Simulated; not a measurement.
Starting cell, Ca3BiN (anti-perovskite):

```xyz
5
Lattice="4.8852 0.0000 0.0000 0.0000 4.8852 0.0000 0.0000 0.0000 4.8852" Properties=species:S:1:pos:R:3 pbc="T T T"
Ca     2.4426     0.0000     2.4426
Ca     0.0000     2.4426     2.4426
Ca     2.4426     2.4426     0.0000
Bi     0.0000     0.0000     0.0000
N      2.4426     2.4426     2.4426
```

In each cell atom 5 (N, nearest neighbour Ca at 2.443 Å; its periodic images, 4.9 Å or more away, move with it) moves by s·(1.000, 0.000, 0.000) (along Cartesian x), the rest being held.

These are r2SCAN (plane waves to 500 eV, PAW, scalar-relativistic) values and carry that method's errors. k mesh 6×6×6 (Γ-centred), Fermi-Dirac smearing 0.05 eV. Energies are smeared free energies. Ca3BiN was relaxed with its symmetry unable to fall. Spin-orbit coupling is left out, though Bi is heavy. The zero of ΔE is the undisplaced structure.

| s (Å) | ΔE (meV/cell) |
|---|---|
| -0.490 | 834 |
| -0.392 | 465 |
| -0.294 | 232 |
| -0.196 | 94 |
| -0.098 | 22 |
| 0.000 | 0 |
| 0.098 | 22 |
| 0.196 | 94 |
| 0.294 | 232 |
| 0.392 | 465 |
| 0.490 | 834 |

Problem. What force constant k = d²E/ds² at s = 0 does the table give?

Solution. 4.5 eV/Å². It is the second difference of the nearest points, corrected with the next pair.

Problem. With k = 4.50 eV/Å² from the forces, is the well harmonic out to s = 0.490 Å?

Solution. ½ks² = 540 meV/cell against the computed 834 meV/cell, so the well is stiffer than harmonic there.

(For displaced atoms, the force is minus the slope of the energy, and its curvature is a force constant, which sets phonon frequencies.)
